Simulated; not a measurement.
An input:

Input:
```yaml
crystal:
  lattice:
    - [5.73882, 0.0, 0.0]
    - [0.0, 7.03672, 0.0]
    - [0.0, 0.0, 5.42872]
  atoms:
    - { symbol: Lu, position: [0.583771, 0.872893, 0.973951] }
    - { symbol: Lu, position: [0.416229, 0.127107, 0.473951] }
    - { symbol: Lu, position: [0.916229, 0.372893, 0.473951] }
    - { symbol: Lu, position: [0.083771, 0.627107, 0.973951] }
    - { symbol: Al, position: [0.079498, 0.123678, 0.974843] }
    - { symbol: Al, position: [0.920502, 0.876322, 0.474843] }
    - { symbol: Al, position: [0.420502, 0.623678, 0.474843] }
    - { symbol: Al, position: [0.579498, 0.376322, 0.974843] }
    - { symbol: N, position: [0.595741, 0.849401, 0.473238] }
    - { symbol: N, position: [0.404259, 0.150599, 0.973238] }
    - { symbol: N, position: [0.904259, 0.349401, 0.973238] }
    - { symbol: N, position: [0.095741, 0.650599, 0.473238] }
    - { symbol: N, position: [0.551104, 0.405719, 0.323989] }
    - { symbol: N, position: [0.448896, 0.594281, 0.823989] }
    - { symbol: N, position: [0.948896, 0.905719, 0.823989] }
    - { symbol: N, position: [0.051104, 0.094281, 0.323989] }
kpoints:
  mp_grid: { grid: [4, 4, 5] }
basis: { xc_grid: 2 }
hamiltonian:
  xc: pbe
  pseudopotentials: { paw: { folder: ./paw }, kind: paw }
scf:
  occupations: { method: gaussian, width: 0.05 }
relax:
  f_tol: 0.02
  max_steps: 150
  cell: {}
output: { eigenvalues: true }
```

Question: How many symmetry operations and irreducible k-points will the run report?

Answer: 4 operations, 27 of 80 k-points.

Question: With a cutoff of 420 eV, how many plane waves at Γ?

Answer: 4299.

It took roughly 12 core-minutes on shared server cores.

Space group Pna2_1. The start of the workflow was typed in or built on a structure type; neither database checked (COD, Materials Project) lists it. Its standing as an ambient phase is unchecked. The PBE relaxation kept the symmetry of its start; whether a distortion lowers the energy is not shown. Scalar-relativistic: spin–orbit coupling is off unless named, which matters more the heavier the elements.

Potentials: the earlier of the program's two PAW sets.

The program is a plane-wave DFT code.
